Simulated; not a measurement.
# How far is this Hf2TaF2 from the hull?

These are results of an electronic-structure code, DFT PBE, scalar-relativistic, plane waves, PAW, not measurements. All cells share a 420 eV cutoff and Γ-centred k meshes spaced at most about 0.3 Å⁻¹ (about 0.25 or finer for metals, 2π included). No spin polarisation.

The zero of energy is the elements' standard structures at the same level (F₂ as a molecule); no fitted shifts are applied.

Temperature and zero-point effects are left out. Spin–orbit coupling, which can matter for Hf and Ta, is left out.

The competitors are the elements and 5 reference phases of this chemical system (from databases or known types: Hf3Ta, HfF4, HfTa, TaF3, TaF5), relaxed at the same level; other known phases may be missing.

The candidate was reached from: Sc2SO2 type (P6_3/mmc).

```cif
data_structure
_symmetry_space_group_name_H-M 'P6_3/mmc'
_symmetry_Int_Tables_number 194
_cell_length_a 3.1782
_cell_length_b 3.1782
_cell_length_c 20.5767
_cell_angle_alpha 90.000
_cell_angle_beta 90.000
_cell_angle_gamma 120.000
_cell_volume 180.00
loop_
_atom_site_label
_atom_site_type_symbol
_atom_site_symmetry_multiplicity
_atom_site_Wyckoff_symbol
_atom_site_fract_x
_atom_site_fract_y
_atom_site_fract_z
_atom_site_occupancy
Hf1 Hf 4 f 0.33333 0.66667 0.86327 1
Ta1 Ta 2 b 0.00000 0.00000 0.25000 1
F1 F 4 f 0.33333 0.66667 0.07148 1
```

Problem. Is it stable, and against what?

Solution. Not stable. Its formation energy is -1.671 eV/atom. The lowest competing mixture at this composition is this:

```csv
phase,space group,source,share of atoms,ΔE_f (eV/atom)
Hf,-,element,0.3000,-0.0012
Ta,-,element,0.2000,-0.0011
HfF4,C2/c (No. 15),Materials Project,0.5000,-3.710
```

The lowest database cells of Hf (-0.0012) and Ta (-0.0011) lie slightly below the reference, hence the non-zero entries.

The mixture lies at -1.856 eV/atom, and the candidate lies 185 meV/atom above it (184 meV/atom from unrounded values). The candidate matches no cell in the subsets of the Crystallography Open Database and the Materials Project at hand. It is metastable at best. Whether it is a true minimum wasn't tested by phonons.
